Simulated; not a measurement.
KNbO₃ (cubic perovskite)

```
KNbO3
1.0
    4.02640     0.00000     0.00000
    0.00000     4.02640     0.00000
    0.00000     0.00000     4.02640
K Nb O
1 1 3
Direct
  0.00000   0.00000   0.00000
  0.50000   0.50000   0.50000
  0.00000   0.50000   0.50000
  0.50000   0.50000   0.00000
  0.50000   0.00000   0.50000
```

The atoms are displaced by Q × the pattern below (from a DFPT mode at Γ, largest move 1; Q in Å), at fixed cell. It is one choice among 3 degenerate patterns.

```
atom      x      y       z
----  -----  -----  ------
K1    0.000  0.000   0.035
Nb2   0.000  0.000  -0.401
O3    0.000  0.000   0.621
O4    0.000  0.000   1.000
O5    0.000  0.000   0.621
```

These are PBE (plane waves to 420 eV, PAW, scalar-relativistic) values and carry that method's errors. k mesh 8×8×8 (Γ-centred), fixed occupations. Compression counts positive. KNbO3 is run without spin polarisation. KNbO3 was relaxed with its symmetry unable to fall. This is a high-temperature form of KNbO3. ΔE is measured from the undisplaced structure.

| Q (Å) | −dE/dQ from forces (eV/Å) | P (GPa) | ΔE (meV/cell) |
|---|---|---|---|
| -0.176 | 2.708 | 5.3 | 64.6 |
| -0.147 | 1.317 | 3.6 | 6.7 |
| -0.117 | 0.386 | 2.2 | … |
| -0.088 | … | 1.2 | -19.9 |
| -0.059 | -0.321 | 0.5 | -12.4 |
| -0.029 | -0.236 | 0.1 | -3.7 |
| 0.000 | 0.000 | 0.0 | 0.0 |
| 0.029 | 0.236 | 0.1 | -3.7 |
| 0.059 | 0.321 | 0.5 | -12.4 |
| 0.088 | … | 1.2 | -19.9 |
| 0.117 | -0.386 | 2.2 | … |
| 0.147 | -1.317 | 3.6 | 6.7 |
| 0.176 | -2.708 | 5.3 | 64.6 |

Problem. Some entries are withheld; supply them.

Solution. 
- -0.117, ΔE (meV/cell): -17.2
- -0.088, −dE/dQ from forces (eV/Å): -0.140
- 0.088, −dE/dQ from forces (eV/Å): 0.140
- 0.117, ΔE (meV/cell): -17.2

(For displaced atoms, the force is minus the slope of the energy, and its curvature is a force constant, which sets phonon frequencies.)
